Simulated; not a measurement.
Given:

TiO2:
```yaml
crystal:
  lattice:
    - [4.54606, 0.00000, 0.00000]
    - [0.00000, 5.51387, 0.00000]
    - [0.00000, 0.00000, 4.89462]
  atoms:
    - { symbol: Ti, position: [0.50000, 0.67582, 0.75000] }
    - { symbol: Ti, position: [0.50000, 0.32418, 0.25000] }
    - { symbol: Ti, position: [0.00000, 0.82418, 0.25000] }
    - { symbol: Ti, position: [0.00000, 0.17582, 0.75000] }
    - { symbol: O, position: [0.72887, 0.61816, 0.08084] }
    - { symbol: O, position: [0.27113, 0.38184, 0.91916] }
    - { symbol: O, position: [0.77113, 0.88184, 0.58084] }
    - { symbol: O, position: [0.22887, 0.11816, 0.41916] }
    - { symbol: O, position: [0.22887, 0.88184, 0.91916] }
    - { symbol: O, position: [0.77113, 0.11816, 0.08084] }
    - { symbol: O, position: [0.27113, 0.61816, 0.41916] }
    - { symbol: O, position: [0.72887, 0.38184, 0.58084] }
```

This is the r²SCAN-relaxed structure. Tensor components refer to the Cartesian frame of this cell.

**Question.** All from DFT-r²SCAN with PAW potentials, unless another level is named. Predict the Born charges (a third of the trace).

**Answer.** Ti +6.19, O -3.09 e.

**Question.** Next, the static dielectric constant ε0 (ions relaxed, cell fixed)?

**Answer.** 88.2 (xx), 30.5 (yy), 76.3 (zz).

**Question.** And the Bader charges?

**Answer.** Ti +2.37, O -1.18 e.

Space group Pbcn. This is a known high-pressure phase of the composition, computed here at zero pressure and temperature. The cell was relaxed with r²SCAN under the symmetry of its start; of distortions, only those at the zone centre were tested. The run is not spin-polarised.

Potentials: the earlier of the program's two PAW sets. The files were generated under PBE; for other functionals the program regenerates the frozen cores, and for LDA and PBEsol the local potential too.
